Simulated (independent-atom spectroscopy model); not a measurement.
## CsRuF₆: microprobe k-ratios

Material: CsRuF₆, density 3.984 g/cm³ (from a DFT-relaxed cell). k-ratios are calculated against notional pure-element standards by Monte Carlo with 8000 tracks; absorption is included, secondary fluorescence is not, and H to Be give no line. Absorption of lines under 1 keV comes from tables that are poor there, so their k-ratios are uncertain by tens of per cent; lines near an edge of the matrix are ill-defined too.

Beam 10 keV at normal incidence, take-off angle 40°.

```
 line  mass share (%)  k-ratio  k / mass fraction  escaping fraction  mean depth (nm)
Cs Lα            38.2    0.315               0.82               0.96              170
Ru Lα            29.0    0.260               0.90               0.91              200
 F Kα            32.8    0.179               0.55               0.39              240
```

Run: 0.43 s of CPU time on 1 thread of Intel(R) Xeon(R) Processor @ 2.60GHz (shared host), peak memory 0.87 GiB. The time includes the standards where they had not yet been cached.
